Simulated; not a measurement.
A starting guess for TlBr:

```
CELL_PARAMETERS angstrom
      4.81275     0.00000     0.00000
      0.00000     4.81275     0.00000
      0.00000     0.00000     8.47432
ATOMIC_POSITIONS crystal
  Tl 0.00000 0.50000 0.00000
  Tl 0.50000 0.00000 0.50000
  Br 0.00000 0.00000 0.25000
  Br 0.00000 0.00000 0.75000
```

### Question
What pressure does PBE in a plane-wave PAW code find here?

### Answer
0.7 GPa.

### Question
Cell and atoms are relaxed under the start's symmetry. What changes?

### Answer
The volume grows by 2.9 % and the energy changes by -9 meV/atom; space group P4_2/mmc. Structure at the end of this first relaxation, on a coarse k-mesh:
```
CELL_PARAMETERS angstrom
      4.75453     0.00000     0.00000
      0.00000     4.75453     0.00000
      0.00000     0.00000     8.93341
ATOMIC_POSITIONS crystal
  Tl 0.00000 0.50000 0.00000
  Tl 0.50000 0.00000 0.50000
  Br 0.00000 0.00000 0.25000
  Br 0.00000 0.00000 0.75000
```

A made-up cell: these elements were put on the sites of a structure type; neither database checked (COD, Materials Project) lists it. COD files the formula under space group No. 221, so this cell is another polymorph or a model. Its standing as an ambient phase is unchecked. The PBE relaxation kept the symmetry of its start; whether a distortion lowers the energy is not shown. Scalar-relativistic: spin–orbit coupling is off unless named, which matters more the heavier the elements.

Potentials: the later of the program's two PAW sets.
